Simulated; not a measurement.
Relaxed-ion elastic tensor of Si in space group P6_3/mmc (No. 194; Si on 4f) in GPa (Voigt order), the unnamed program at the PBE+D3(BJ) level (PAW); density 2.34 g/cm³, 19.91 Å³ per atom.

```
 189  53.8  37.2   0.0   0.0   0.0
53.8   189  37.2   0.0   0.0   0.0
37.2  37.2   216   0.0   0.0   0.0
 0.0   0.0   0.0  48.4   0.0   0.0
 0.0   0.0   0.0   0.0  48.4   0.0
 0.0   0.0   0.0   0.0   0.0  67.5
```

Task: Is the crystal mechanically stable?

Result: Yes: the smallest eigenvalue of C is 48.4 GPa.

Task: Work out the Voigt, Reuss and Hill averages.

Result: K_V = 94.4, K_R = 94.4, K_H = 94.4; G_V = 63.9, G_R = 60.7, G_H = 62.3 GPa.

Task: Give Young's modulus, Poisson's ratio, Pugh's ratio and the universal anisotropy index.

Result: E = 9KG/(3K + G) = 153 GPa; ν = 0.23; K/G = 1.52 (brittle by the Pugh limit of 1.75); A_U = 5G_V/G_R + K_V/K_R − 6 = 0.26.

Task: Estimate the sound speeds and the Debye temperature.

Result: v_l = √((K + 4G/3)/ρ) = 8700 m/s, v_t = √(G/ρ) = 5160 m/s, mean 5710 m/s; Θ = (h/k)(3n/4πV)^(1/3) v_m = 627 K.

Task: How much does each axis shrink under pressure?

Result: Linear compressibilities β_i = Σ_j S_ij (j = 1 to 3): x 3.6, y 3.6, z 3.4 per TPa.

The first step of the workflow began from a Materials Project structure, measured or hypothetical; the Crystallography Open Database copy checked does not list it. It is not the phase usual at ambient conditions (space group No. 227). The cell was relaxed with PBE+D3(BJ) under the symmetry of its start; its stability against distortions is not shown here.

Potentials: the later of the program's two PAW sets.
